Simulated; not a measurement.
Ga:
```
Ga
1.0
    3.89189    -2.34013     0.00000
    3.89189     2.34013     0.00000
    0.00000     0.00000     4.66018
Ga
4
Cartesian
  5.15877  -1.54430   1.16505
  2.62501   1.54430   3.49514
  5.15877   1.54430   3.49514
  2.62501  -1.54430   1.16505
```

Relaxed with PBE. Special points in fractions of this cell's reciprocal vectors: Γ (0.000, 0.000, 0.000); Y (0.500, 0.500, 0.000); F0 (0.340, 0.660, 0.000); Δ0 (-0.340, 0.340, 0.000); Z (0.000, 0.000, 0.500); B0 (-0.340, 0.340, 0.500); G0 (0.340, 0.660, 0.500); T (0.500, 0.500, 0.500); S (0.000, 0.500, 0.000); R (0.000, 0.500, 0.500).

Question: List the band energies nearest the Fermi level at these points for DFT-PBE with PAW potentials.

Answer: In eV from the Fermi level; about four levels below and three above (degenerate sets whole), none deeper than 8.9 eV; points with the same levels are listed once.

| k | below | above |
|---|---|---|
| Γ | -3.09 -2.22 -2.00 -0.85 | 0.94 1.18 2.67 |
| Y | -4.18 -2.45 -2.04 -1.65 | 0.40 1.22 3.40 |
| F0 | -1.41 -0.90 -0.64 -0.07 | 0.27 3.10 3.19 |
| Z | -0.44 -0.44 -0.40 -0.40 | 0.14 0.14 2.92 2.92 |
| B0 | -6.16 -6.16 -2.98 -2.98 | 4.05 4.05 5.04 5.04 |
| T | -5.38 -5.38 -1.82 -1.82 | 0.32 0.32 6.44 6.44 |
| S | -1.17 -0.44 -0.22 -0.04 | 3.37 4.09 5.69 |
| R | -5.87 -5.87 -1.30 -1.30 | 0.91 0.91 6.48 6.48 |

Space group Cmcm. The workflow started from a Materials Project entry (that database holds measured and hypothetical structures alike); the Crystallography Open Database files this formula in space group No. 63, but the cells were not matched. It is not the phase usual at ambient conditions (space group No. 64). Symmetry was held in the PBE relaxation; its stability against distortions is not shown here. Spin–orbit coupling is left out wherever it is not named.

Potentials: the later of the program's two PAW sets.
